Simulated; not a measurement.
W2CO2:
```yaml
crystal:
  lattice:
    - [3.10972, 0.00000, 0.00000]
    - [-1.55486, 2.69310, 0.00000]
    - [0.00000, 0.00000, 35.00000]
  atoms:
    - { symbol: O, position: [0.33333, 0.66667, 0.43592] }
    - { symbol: W, position: [0.66667, 0.33333, 0.46839] }
    - { symbol: C, position: [0.00000, 0.00000, 0.50000] }
    - { symbol: W, position: [0.33333, 0.66667, 0.53161] }
    - { symbol: O, position: [0.66667, 0.33333, 0.56408] }
```
Free-standing layer in the xy plane with vacuum along z and no interaction between images.

In-plane strain on the PBE-relaxed layer, atoms relaxed; plane-wave PAW PBE. Strained cells keep their symmetry and size, so buckling under compression is not allowed; words on stability below refer to the unstrained layer.

```tsv
strain x / y (%)	ΔE (meV/atom)	tension xx (N/m)	tension yy (N/m)	thickness (Å)	work function (eV)
-4 / -4	71.4	-18.07	-18.07	4.68	5.78
-2 / -2	17.3	-8.64	-8.64	4.57	5.79
-1 / 0	1.4	-2.71	-1.39	4.51	5.86
0 / 0	0.0	0.01	0.01	4.49	5.87
1 / 0	1.1	2.02	1.58	4.46	5.89
2 / 2	15.4	7.03	7.03	4.40	5.94
4 / 4	59.5	13.26	13.26	4.32	6.06
```

Space group P-3m1 (M2XT2 MXene (fcc sites)-type). The layer was typed in or built on a layer type; whether it exists free-standing was not checked. Symmetry was held in the PBE relaxation; its stability against distortions is not shown here. The run is not spin-polarised. No Hubbard U is applied. Scalar-relativistic: spin–orbit coupling is off unless named, which matters more the heavier the elements.

Potentials: the later of the program's two PAW sets.
